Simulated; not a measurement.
A: Cs2Pd(IBr2)2 (space group I4/mmm), a = b = 8.3567 Å, c = 8.8237 Å, α = β = γ = 90.00°
B: HgO (space group Pnma), a = 6.614 Å, b = 5.555 Å, c = 3.581 Å, α = β = γ = 90.00°
C: ZrPbO₃ (space group Amm2), a = 4.115 Å, b = 5.862 Å, c = 5.995 Å, α = β = γ = 90.00°
D: AlBO$_{3}$ (space group R-3c), a = 4.475 Å, b = 4.475 Å, c = 13.738 Å, α = 90.00°, β = 90.00°, γ = 120.00°

Scan: energy against volume (even scaling of the relaxed cell, symmetry kept). All come from one method, each on a k mesh of its own. All were relaxed with their symmetry unable to fall. Cs2Pd(IBr2)2 is run without spin polarisation and with no Hubbard U. Spin-orbit coupling is left out. This is one of several known forms of ZrPbO3; the measured ambient cells at hand have space group No. 55. ZrPbO3 is run without spin polarisation.

Task: Rank these by bulk modulus at fixed cell shape (fitted) (highest first), as PBEsol (plane waves to 420 eV, PAW, scalar-relativistic) gives it.

Result: D (222 GPa), C (134 GPa), B (42.8 GPa), A (16.4 GPa)

(A scan under strain: stresses follow from slopes of the energy per volume, elastic moduli from its curvatures.)
